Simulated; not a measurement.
ZrSiO$_{4}$:
```yaml
crystal:
  lattice:
    - [-3.31180, 3.31180, 2.99435]
    - [3.31180, -3.31180, 2.99435]
    - [3.31180, 3.31180, -2.99435]
  atoms:
    - { symbol: Zr, position: [0.75000, 0.25000, 0.50000] }
    - { symbol: Zr, position: [0.00000, 0.00000, 0.00000] }
    - { symbol: Si, position: [0.25000, 0.75000, 0.50000] }
    - { symbol: Si, position: [0.50000, 0.50000, 0.00000] }
    - { symbol: O, position: [0.13687, 0.32090, 0.81597] }
    - { symbol: O, position: [0.07090, 0.75493, 0.68403] }
    - { symbol: O, position: [0.50493, 0.32090, 0.18403] }
    - { symbol: O, position: [0.07090, 0.38687, 0.31597] }
    - { symbol: O, position: [0.61313, 0.92910, 0.68403] }
    - { symbol: O, position: [0.67910, 0.86313, 0.18403] }
    - { symbol: O, position: [0.24507, 0.92910, 0.31597] }
    - { symbol: O, position: [0.67910, 0.49507, 0.81597] }
```

Relaxed with r²SCAN.

**Question.** Give the Bader charges and basin volumes of the independent atoms, plane-wave PAW r²SCAN.

**Answer.** 

| atom | Bader charge (e) | Bader volume (Å³) |
|---|---|---|
| Zr1 | +2.77 | 9.6 |
| Si3 | +3.32 | 2.8 |
| O5 | -1.52 | 13.3 |

Space group I4_1/amd. Symmetry was held in the r²SCAN relaxation. The run is not spin-polarised.

Potentials: the later of the program's two PAW sets.
